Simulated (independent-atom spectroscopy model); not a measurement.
**X-ray reflectivity of MgO / GaAs**

Calculated: specular X-ray reflectivity by Parratt recursion with Névot-Croce roughness and Henke factors; no beam divergence or background; θ is the grazing angle of incidence, not 2θ. Photon energy 8047.8 eV; layers from the top.

```
layer  density (g/cm³)  thickness (nm)  roughness of its top (nm)
  MgO             3.45            10.5                       0.23
 GaAs             5.32       substrate                       0.95
```

```tsv
θ (°)	log₁₀ R
0.1	0.00
0.15	-0.01
0.2	-0.01
0.25	-0.02
0.3	-0.13
0.35	-2.19
0.4	-1.72
0.45	-1.72
0.5	-1.89
0.55	-2.15
0.6	-2.49
0.65	-2.85
0.7	-3.05
0.75	-3.05
0.8	-3.02
0.85	-3.05
0.9	-3.15
0.95	-3.31
1	-3.50
1.05	-3.68
1.1	-3.79
1.15	-3.81
1.2	-3.82
1.25	-3.86
1.3	-3.93
1.35	-4.02
1.4	-4.14
1.45	-4.24
1.5	-4.32
1.55	-4.37
1.6	-4.40
1.65	-4.44
1.7	-4.50
1.75	-4.56
1.8	-4.64
1.85	-4.70
1.9	-4.76
1.95	-4.82
2	-4.86
2.05	-4.91
```

The reflectivity stays below one half from 0.35° on. Away from its ends the grid shows 2 minima deeper than 0.02 in log₁₀ R, and log₁₀ R is -4.9 at 2.05°.
